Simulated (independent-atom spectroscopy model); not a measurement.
Calculated thin-foil intensities (RBEB ionisation, xraylib yields and rates) for an ideal detector. Only a fixed set of main lines is modelled (Kα, Kβ; from Sc Lℓ, Lη, Lα, Lβ1-4,6,15, Lγ1-3; from Gd Mα and Mβ, which are rough), and Siegbahn partners within 80 eV are merged at their weighted mean. Lines under 0.5 % are left out. Conditions: 100 keV beam, spectrum up to 40 keV.

Question: Which composition gives this spectrum?

| energy (keV) | relative intensity |
| --- | --- |
| 0.811 | 3.7 |
| 0.831 | 0.87 |
| 0.929 | 59.7 |
| 0.949 | 15.3 |
| 0.957 | 5.2 |
| 0.984 | 2.1 |
| 1.022 | 3.0 |
| 1.098 | 100.0 |
| 1.125 | 45.5 |
| 1.193 | 5.6 |
| 1.686 | 1.8 |
| 1.762 | 0.66 |
| 1.922 | 45.2 |
| 1.996 | 19.3 |
| 2.068 | 2.9 |
| 8.041 | 49.5 |
| 8.905 | 6.6 |
| 9.243 | 78.8 |
| 10.263 | 11.1 |
| 14.933 | 20.1 |
| 16.734 | 3.2 |

In this model the signal per atom, relative to the largest, is 0.990 for the peak at 0.929, 0.948 for the peak at 1.098, 1.00 for the peak at 1.922.

A. YGa₃Cu
B. Y₂Ga₃Cu
C. Y₃Ga₇Cu₄
D. Y₃Ga₄Cu₂

Answer: C. Assignments: 0.811 Cu Lℓ, 0.831 Cu Lη, 0.929 Cu Lα1,2, 0.949 Cu Lβ1, 0.957 Ga Lℓ, 0.984 Ga Lη, 1.022 Cu Lβ3,4, 1.098 Ga Lα1,2, 1.125 Ga Lβ1, 1.193 Ga Lβ3,4, 1.686 Y Lℓ, 1.762 Y Lη, 1.922 Y Lα1,2, 1.996 Y Lβ1, 2.068 Y Lβ3,4, 8.041 Cu Kα1,2, 8.905 Cu Kβ1,3, 9.243 Ga Kα1,2, 10.263 Ga Kβ1,3, 14.933 Y Kα1,2, 16.734 Y Kβ1,3. Intensity over signal per atom gives Cu 59.7/0.990 ≈ 60, Ga 100.0/0.948 ≈ 110, Y 45.2/1.00 ≈ 45, in the ratio 4 : 7 : 3.
